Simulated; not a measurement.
TiPbO3:
```
CELL_PARAMETERS angstrom
      3.88456     0.00000     0.00000
      0.00000     3.88456     0.00000
      0.00000     0.00000     3.88456
ATOMIC_POSITIONS crystal
  Ti 0.50000 0.50000 0.50000
  Pb 0.00000 0.00000 0.00000
  O  0.50000 0.00000 0.50000
  O  0.00000 0.50000 0.50000
  O  0.50000 0.50000 0.00000
```

x, y and z are the axes in which the lattice vectors are written.

**Question.** Give the high-frequency dielectric tensor and the Born effective charge tensors of the independent atoms from DFPT, plane-wave PAW LDA.

**Answer.** 
ε∞:
```
8.58  0.00  0.00
0.00  8.58  0.00
0.00  0.00  8.58
```
Z* of atom 1 (Ti), rows: field, columns: displacement, in e:
```
7.22  0.00  0.00
0.00  7.22  0.00
0.00  0.00  7.22
```
Z* of atom 2 (Pb), rows: field, columns: displacement, in e:
```
3.91  0.00  0.00
0.00  3.91  0.00
0.00  0.00  3.91
```
Z* of atom 3 (O), rows: field, columns: displacement, in e:
```
-2.61   0.00   0.00
 0.00  -5.92   0.00
 0.00   0.00  -2.61
```

Space group Pm-3m (cubic perovskite). This is a known high-temperature phase of the composition, computed here at zero pressure and temperature. The LDA relaxation kept the symmetry of its start. At this level the phase is dynamically unstable (imaginary phonons). The run is not spin-polarised. Spin–orbit coupling is left out wherever it is not named.

Potentials: the earlier of the program's two PAW sets. The files were generated under PBE; for other functionals the program regenerates the frozen cores, and for LDA and PBEsol the local potential too.
